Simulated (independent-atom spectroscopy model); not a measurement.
PrAlCu: X-ray fluorescence

Material: PrAlCu, density 6.165 g/cm³ (from a DFT-relaxed cell). Calculated with the Sherman equation for a thick sample under monochromatic light: primary fluorescence only, ideal detector. Only a fixed set of main lines is modelled (Kα, Kβ; from Sc Lℓ, Lη, Lα, Lβ1-4,6,15, Lγ1-3; from Gd Mα and Mβ, which are rough), and Siegbahn partners within 80 eV are merged at their weighted mean. Lines under 1 keV or 0.3 % are left out.

Conditions: 12 keV photons, incidence 45°, take-off 45° from the surface.

| energy (keV) | assignment | relative intensity | depth (μm) |
| --- | --- | --- | --- |
| 4.453 | Pr Lℓ | 0.92 | 2.5 |
| 4.929 | Pr Lη | 0.44 | 3.0 |
| 5.031 | Pr Lα1,2 | 29.0 | 3.1 |
| 5.489 | Pr Lβ1 | 19.1 | 3.6 |
| 5.497 | Pr Lβ4 | 3.0 | 3.6 |
| 5.593 | Pr Lβ3 | 4.6 | 3.7 |
| 5.660 | Pr Lβ6 | 0.32 | 3.8 |
| 5.851 | Pr Lβ2,15 | 6.1 | 4.0 |
| 6.327 | Pr Lγ1 | 2.4 | 2.6 |
| 6.610 | Pr Lγ2,3 | 1.1 | 2.3 |
| 8.041 | Cu Kα1,2 | 100.0 | 3.0 |
| 8.905 | Cu Kβ1,3 | 15.9 | 3.6 |

The depth is the 1/e sampling depth of each line in this geometry.

Question: How do the shares of the listed intensity compare with the atomic fractions?

Answer: Cu: 63.4 % of the intensity, 33.3 % of the atoms; Pr: 36.6 % of the intensity, 33.3 % of the atoms. Excitation, fluorescence yield and absorption in the matrix differ from line to line. No peak is listed for Al (not excited, outside the range or under the cut).
